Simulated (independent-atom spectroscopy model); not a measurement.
# Angle-resolved photoemission from 1.1 nm LiF on SiO₂

Model calculation of the angle-resolved photoelectron peak ratio of a uniform film on a substrate, with effective attenuation lengths from TPP-2M inelastic mean free paths (nominal band gaps) corrected for elastic scattering by the single-scattering albedo, Dirac-Hartree-Slater cross sections, magic-angle geometry in the dipole approximation. Angles are from the surface normal. Film LiF (2.51 g/cm³) on SiO₂ (2.2 g/cm³), photon energy 5414.7 eV, peaks F 1s (film) and Si 1s (substrate).

Attenuation lengths: 13.8 nm for the film peak in the film, 10.8 nm for the substrate peak in the film and 8.08 nm in the substrate.

The ratio is R = R∞·[1 − exp(−d/(L_f cos θ))]/exp(−d/(L_s cos θ)), with L_f and L_s the first two lengths and R∞ = 0.8068 the ratio of the bulk signals, which holds the third.

```tsv
emission angle (°)	film/substrate ratio
0	0.0683
10	0.0694
20	0.0730
30	0.0796
40	0.0909
45	0.0991
50	0.110
55	0.125
```
